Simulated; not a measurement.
RbH (rock salt, Fm-3m) is relaxed with the unnamed program at the PBEsol level (PAW). What lattice parameters of the conventional cell result?

a = 5.926 Å.

Is it a metal or does it have a gap at this level?

A gap of 2.69 eV, direct.

The first step of the workflow began from a Materials Project structure, measured or hypothetical; the Crystallography Open Database files this formula in space group No. 225, but the cells were not matched. Its standing as an ambient phase is unchecked. The cell was relaxed with PBEsol under the symmetry of its start; its stability against distortions is not shown here. Scalar-relativistic: spin–orbit coupling is off unless named, which matters more the heavier the elements.

Potentials: the later of the program's two PAW sets.
